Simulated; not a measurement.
Here is the system:

ZnS:
```yaml
crystal:
  lattice:
    - [3.73813, 0.00000, 0.00000]
    - [-1.86906, 3.23731, 0.00000]
    - [0.00000, 0.00000, 6.14304]
  atoms:
    - { symbol: Zn, position: [0.33333, 0.66667, 0.00059] }
    - { symbol: Zn, position: [0.66667, 0.33333, 0.50059] }
    - { symbol: S, position: [0.33333, 0.66667, 0.37441] }
    - { symbol: S, position: [0.66667, 0.33333, 0.87441] }
```

This is the LDA-relaxed structure. Cartesian axes are those of the cell as given.

Question: All from the unnamed program at the LDA level (PAW), unless another level is named. Predict the hole effective mass, band 1 of 2 at the edge.

Answer: 1.5 along x, 1.5 along z (mₑ).

Question: And the band gap?

Answer: 2.19 eV (direct).

Question: What about the electron effective mass?

Answer: 0.16, 0.18, 0.18 mₑ (principal values).

Question: Predict the formation energy from the elements (no fitted shifts).

Answer: -81 kJ/mol of atoms.

Question: Next, the valence-band maximum?

Answer: at Γ.

Space group P6_3mc (wurtzite). The cell was relaxed with LDA under the symmetry of its start. The references are the lowest solids computed at this level, not always the standard phases.

Potentials: the earlier of the program's two PAW sets. The files were generated under PBE; for other functionals the program regenerates the frozen cores, and for LDA and PBEsol the local potential too.
